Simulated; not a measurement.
Data:

```
BP
1.0
    3.27649     0.00000     0.00000
   -1.63825     2.83753     0.00000
    0.00000     0.00000     7.00484
B P
3 3
Cartesian
 -0.81912   1.41876   2.33495
  0.81912   1.41876   4.66990
  1.63825   0.00000   0.00000
 -0.81912   1.41876   5.83737
  0.81912   1.41876   1.16747
  1.63825   0.00000   3.50242
```

Q: Determine the space group and list the independent atoms.

A: Hexagonal, point group 622, Pearson symbol hP6; the primitive cell holds 6 atoms. Sites, in one of the equivalent choices of origin:

Space group P6₄22 (No. 181); a = 3.276 Å, b = 3.276 Å, c = 7.005 Å, α = 90.00°, β = 90.00°, γ = 120.00°

```tsv
atom	site	symmetry	x	y	z
B	3c	222	0.5000	0.0000	0.0000
P	3d	222	0.5000	0.0000	0.5000
```

The structure was relaxed: r2SCAN, not spin-polarised, no dispersion term. The cell is a decorated prototype, which may or may not be a known phase. By spglib and pymatgen, symprec 0.01 Å.
